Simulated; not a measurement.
PtS:
```xyz
4
Lattice="3.4754 0.0000 0.0000 0.0000 3.4754 0.0000 0.0000 0.0000 6.0668" Properties=species:S:1:pos:R:3 pbc="T T T"
Pt     1.7377     0.0000     3.0334
Pt     0.0000     1.7377     0.0000
S      0.0000     0.0000     4.5501
S      0.0000     0.0000     1.5167
```

x, y and z are the axes in which the lattice vectors are written.

Task: Give the high-frequency dielectric tensor and the Born effective charge tensors of the independent atoms from DFPT, DFT-PBEsol with PAW potentials.

Result: 
ε∞:
```
12.9  0.00  0.00
0.00  12.9  0.00
0.00  0.00  19.2
```
Z* of atom 1 (Pt), rows: field, columns: displacement, in e:
```
 0.43   0.00   0.00
 0.00  -1.91   0.00
 0.00   0.00  -0.84
```
Z* of atom 3 (S), rows: field, columns: displacement, in e:
```
0.74  0.00  0.00
0.00  0.74  0.00
0.00  0.00  0.84
```

Space group P4_2/mmc. The workflow started from a Materials Project entry (that database holds measured and hypothetical structures alike); the Crystallography Open Database files this formula in space group No. 131, but the cells were not matched. Its standing as an ambient phase is unchecked. Symmetry was held in the PBEsol relaxation; whether a distortion lowers the energy is not shown. The run is not spin-polarised. Spin–orbit coupling is left out wherever it is not named.

Potentials: the later of the program's two PAW sets.
